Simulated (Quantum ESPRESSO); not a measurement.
## LiCNO (changed cell): field gradients at the nuclei

```xyz
4
Lattice="1.6604 0.9586 4.6668 -1.6604 0.9586 4.6668 0.0000 -1.9173 4.6668" Properties=species:S:1:pos:R:3 pbc="T T T"
Li     0.0000     0.0000     0.0948
C      0.0000     0.0000     6.9596
N      0.0000     0.0000     5.7690
O      0.0000     0.0000     8.1775
```
The cell was made here from a computed Materials Project entry: strained by -2 % along the unique axis and by +1 % across it, atoms relaxed (PBE without dispersion, pw.x of a modified build of Quantum ESPRESSO, symmetry kept). The parent is LiCNO in R3m; whether this form has been observed was not checked. Stability against distortions was not tested.

Principal values are ordered |Vxx| ≤ |Vyy| ≤ |Vzz|, η = (Vxx − Vyy)/Vzz, and C_Q = eQVzz/h is given by its size. Cores are frozen. Against all-electron runs on small test molecules, this scheme's |Vzz| missed by +9 % on C, under 1 % on N, −2 to +6 % on O. The structure is static (0 K, no zero-point motion).

Quadrupole moments taken as inputs (sizes, barn, from the tables of PySCF and pymatgen): ⁷Li 0.0401, ¹⁴N 0.0204, ¹⁷O 0.0256.

Q: What do the calculations give at each independent site (field gradients by the PAW reconstruction of the field gradient on a scalar-relativistic PBE ground state (Quantum ESPRESSO, JTH datasets), 25 Ha, k-mesh 8×8×8 through Γ)?

A: 
| site | site symmetry | Vzz (a.u.) | η_Q | ∣C_Q∣ (MHz) |
|---|---|---|---|---|
| Li (atom 1) | 3m | under 0.02 | – | under 0.19 (⁷Li) |
| C (atom 2) | 3m | -0.473 | 0.00 | – |
| N (atom 3) | 3m | -0.128 | 0.00 | 0.61 (¹⁴N) |
| O (atom 4) | 3m | 1.101 | 0.00 | 6.63 (¹⁷O) |
